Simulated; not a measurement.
Ca₃PN (anti-perovskite)

```
Ca3PN
1.0
    4.69929     0.00000     0.00000
    0.00000     4.69929     0.00000
    0.00000     0.00000     4.69929
Ca P N
3 1 1
Direct
  0.50000   0.00000   0.50000
  0.00000   0.50000   0.50000
  0.50000   0.50000   0.00000
  0.00000   0.00000   0.00000
  0.50000   0.50000   0.50000
```

Two coordinates are scanned: the volume, and the ratio of the stretch along z (the conventional c axis) to the stretch across it. Atoms keep their fractional coordinates.

All values below come from r2SCAN (plane waves to 500 eV, PAW, scalar-relativistic). k mesh 7×7×7 (Γ-centred), Fermi-Dirac smearing 0.05 eV. Stress and pressure are positive under compression. Ca3PN was relaxed with its symmetry unable to fall.

At one point of the scan the stress tensor (GPa) is:

```
   -1.7      0.0      0.0
    0.0     -1.7      0.0
    0.0      0.0     -4.0
```

Question: Which point is it?
(A) V/V₀ = 1.040, (c/a)/(c/a)₀ = 1.020
(B) V/V₀ = 1.080, (c/a)/(c/a)₀ = 1.040
(C) V/V₀ = 1.080, (c/a)/(c/a)₀ = 0.980
(D) V/V₀ = 1.080, (c/a)/(c/a)₀ = 0.960

Answer: A, V/V₀ = 1.040, (c/a)/(c/a)₀ = 1.020

(A scan under strain: stresses follow from slopes of the energy per volume, elastic moduli from its curvatures.)
